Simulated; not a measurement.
How far is this InF from the hull?

These are results of an electronic-structure code, DFT PBE, scalar-relativistic, plane waves, PAW, not measurements. All cells share a 420 eV cutoff and Γ-centred k meshes spaced at most about 0.3 Å⁻¹ (2π included). No spin polarisation.

Energies over the elements count from the elements' standard structures at the same level (F₂ as a molecule), with no fitted energy shifts.

Temperature and zero-point effects are left out. Weakly bound directions are ill-defined at this level, which has no dispersion term (InF R3m).

The competitors are the elements and 1 reference phase of this chemical system (from databases or known types: InF3), relaxed at the same level; other known phases may be missing.

The candidate was reached from: close-packed anion layers stacked A, repeated with a shift to B.

```cif
data_structure
_symmetry_space_group_name_H-M 'R3m:H'
_symmetry_Int_Tables_number 160
_cell_length_a 3.6398
_cell_length_b 3.6398
_cell_length_c 13.3160
_cell_angle_alpha 90.000
_cell_angle_beta 90.000
_cell_angle_gamma 120.000
_cell_volume 152.78
loop_
_atom_site_label
_atom_site_type_symbol
_atom_site_symmetry_multiplicity
_atom_site_Wyckoff_symbol
_atom_site_fract_x
_atom_site_fract_y
_atom_site_fract_z
_atom_site_occupancy
In1 In 3 a 0.00000 0.00000 0.24349 1
F1 F 3 a 0.00000 0.00000 0.00526 1
```

**Question.** Where does it stand against these competitors?

**Answer.** Not stable. Its formation energy is -1.550 eV/atom. The lowest competing mixture at this composition is this:

```csv
phase,space group,source,share of atoms,ΔE_f (eV/atom)
In,-,element,0.3333,-0.0017
InF3,R-3c (No. 167),COD,0.6667,-2.493
```

The lowest database cell of In (-0.0017) lies slightly below the reference, hence the non-zero entry.

The mixture lies at -1.663 eV/atom, and the candidate lies 113 meV/atom above it. The candidate matches no cell in the subsets of the Crystallography Open Database and the Materials Project at hand. It is metastable at best. Checks: no imaginary mode at Γ (other wave vectors untested). Shaken at random and relaxed again on a coarse mesh it fell by about 124 meV/atom, so it probably isn't a firm minimum.
